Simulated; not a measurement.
TePd (CsCl type), relaxed with PBE (plane waves, PAW): a = b = c = 3.449 Å, α = β = γ = 90.00°.

| Quantity | Result |
|---|---|
| ΔH_f (eV/atom) | -0.11 |
| B₀ by P(V) fit (GPa) | 102 |

Q: The same phase is relaxed and computed with r²SCAN in the same code. What are the cell and these values now?

A: a = b = c = 3.441 Å, α = β = γ = 90.00°.

* **ΔH_f (eV/atom)**: -0.05
* **B₀ by P(V) fit (GPa)**: 105

Constructed cells (a structure type filled with these elements, in neither database checked): TePd, CsCl type. All cells were relaxed under the symmetry of their starts (and spin orders); stability against distortions was not tested throughout. Rows with no word on spin ran without spin polarisation. Scalar-relativistic: spin–orbit coupling is off unless named, which matters more the heavier the elements.

Potentials: the earlier of the program's two PAW sets.

The program is a plane-wave DFT code.

Formation energies count from the lowest solids of the elements computed at the same level, not from gases.
